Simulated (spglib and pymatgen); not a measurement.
NbP in I4₁md

```cif
data_Nb4P4
_chemical_formula_sum 'Nb4 P4'
_space_group_name_H-M_alt 'I41md'
_space_group_IT_number 109
_space_group_name_Hall 'I 4bw -2'
_cell_length_a 3.34985
_cell_length_b 3.34985
_cell_length_c 11.48022
_cell_angle_alpha 90.000
_cell_angle_beta 90.000
_cell_angle_gamma 90.000
loop_
_atom_site_label
_atom_site_type_symbol
_atom_site_symmetry_multiplicity
_atom_site_Wyckoff_symbol
_atom_site_fract_x
_atom_site_fract_y
_atom_site_fract_z
_atom_site_occupancy
Nb1 Nb 4 a 0.00000 0.00000 0.24988 1
P1 P 4 a 0.00000 0.00000 0.83275 1
```

Question: Do the factor-group analysis of the Γ-point phonons.

Answer: Point group 4mm, 4 atoms in the primitive cell, 12 modes. Γ = 2A1 + 2B1 + 4E. Acoustic: A1 + E. IR active: A1 + 3E. Raman active: A1 + 2B1 + 3E. Silent: none. (Labels as in phonopy's character tables, standard setting.)

Question: Which tensor components does the point group allow?

Answer: 
| Quantity | Result |
|---|---|
| Point group | 4mm |
| Centre of inversion | no |
| Chiral (Sohncke) group | no |
| Spontaneous polarisation | allowed, components z |
| Dielectric tensor | 2 independent; non-zero ε11, ε22, ε33 |
| Piezoelectric tensor | 3 independent; non-zero d15, d24, d31, d32, d33 |
| Elastic tensor | 6 independent; non-zero C11, C12, C13, C22, C23, C33, C44, C55, C66 |

(Cartesian frame: a along x, b in the xy plane; Voigt indices.)

Coordinates from mp-9339 of the Materials Project (computed, not measured). Analysis: spglib and pymatgen, 0.01 Å.
